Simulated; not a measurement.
An input:

Input:
```yaml
crystal:
  lattice:
    - [3.3460137752, 0.0, 0.0]
    - [-1.6730068876, 2.8977329307, 0.0]
    - [0.0, 0.0, 11.6663750827]
  atoms:
    - { symbol: Hf, position: [0.6666666667, 0.3333333333, 0.8988153542] }
    - { symbol: Hf, position: [0.3333333333, 0.6666666667, 0.1011846458] }
    - { symbol: Hf, position: [0.3333333333, 0.6666666667, 0.3988153542] }
    - { symbol: Hf, position: [0.6666666667, 0.3333333333, 0.6011846458] }
    - { symbol: S, position: [0.0, 0.0, 0.75] }
    - { symbol: S, position: [0.0, 0.0, 0.25] }
kpoints:
  mp_grid: { grid: [14, 14, 4] }
basis: { xc_grid: 2 }
hamiltonian:
  xc: pbesol
  pseudopotentials: { kind: paw }
scf:
  occupations: { method: gaussian, width: 0.05 }
relax:
  f_tol: 0.002
  max_steps: 60
  cell: { stress_tol: 0.015 }
output: { eigenvalues: true }
```

Problem. How many symmetry operations and irreducible k-points will the run report?

Solution. 24 operations, 72 of 784 k-points.

Problem. With a cutoff of 420 eV, how many plane waves at Γ?

Solution. 2259.

It took very roughly 80 core-seconds on shared server cores.

Space group P6_3/mmc. The first step of the workflow began from a Materials Project structure, measured or hypothetical; the Crystallography Open Database copy checked does not list it. Whether it is the stable phase at ambient conditions was not checked. The PBEsol relaxation kept the symmetry of its start; whether a distortion lowers the energy is not shown. No spin polarisation was allowed. Spin–orbit coupling is left out wherever it is not named.

Potentials: the later of the program's two PAW sets.

The program is a plane-wave DFT code.
